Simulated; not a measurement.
**Computed properties of TaSiO**

TaSiO:
```
CELL_PARAMETERS angstrom
      3.24684     0.00000     0.00000
      0.00000     3.24684     0.00000
      0.00000     0.00000     6.91109
ATOMIC_POSITIONS crystal
  Ta 0.00000 0.50000 0.70414
  Ta 0.50000 0.00000 0.29586
  Si 0.00000 0.00000 0.00000
  Si 0.50000 0.50000 0.00000
  O  0.50000 0.00000 0.60303
  O  0.00000 0.50000 0.39697
```

Space group P4/nmm (No. 129); conventional cell a = b = 3.247 Å, c = 6.911 Å, α = β = γ = 90.00°.

Method: plane-wave PAW PBEsol. Geometry: relaxed at this level of theory. Other levels are named where they apply.

**Cell and energy**

```
Item                                                             Result
-----------------------------------------------------  ----------------
Volume per atom                                                12.14 Å³
Density                                                     10.26 g/cm³
Formation energy from the elements (no fitted shifts)  -101 kJ/mol-atom
```

**Electronic structure**

```
Property                                                                    Result
------------------------------------  --------------------------------------------
Electronic character                                             metallic (no gap)
Density of states at the Fermi level  0.78 states/eV per atom (mean over ±0.08 eV)
Gap with spin–orbit coupling                                       none (metallic)
```

**Mechanics**

```
Quantity                               Result
----------------------------------  ---------
Bulk modulus (Birch–Murnaghan fit)  2060 kbar
Pressure derivative B′                    4.5
```

**Phonons**

```
Item                                           Result
-----------------------------  ----------------------
Highest zone-centre frequency               570 cm^-1
Zone-centre stability          no imaginary mode at Γ
```

The start of the workflow was typed in or built on a structure type; neither database checked (COD, Materials Project) lists it. Whether it is the stable phase at ambient conditions was not checked. Symmetry was held in the PBEsol relaxation. No spin polarisation was allowed. As this level gives no gap, phonon frequencies hold no LO–TO term and depend on the k-mesh and smearing (Fermi–Dirac, 0.1 eV here). The references are the lowest solids computed at this level, not always the standard phases (solids in place of the gases). Scalar-relativistic: spin–orbit coupling is off unless named, which matters more the heavier the elements.

Potentials: the earlier of the program's two PAW sets. The files were generated under PBE; for other functionals the program regenerates the frozen cores, and for LDA and PBEsol the local potential too.
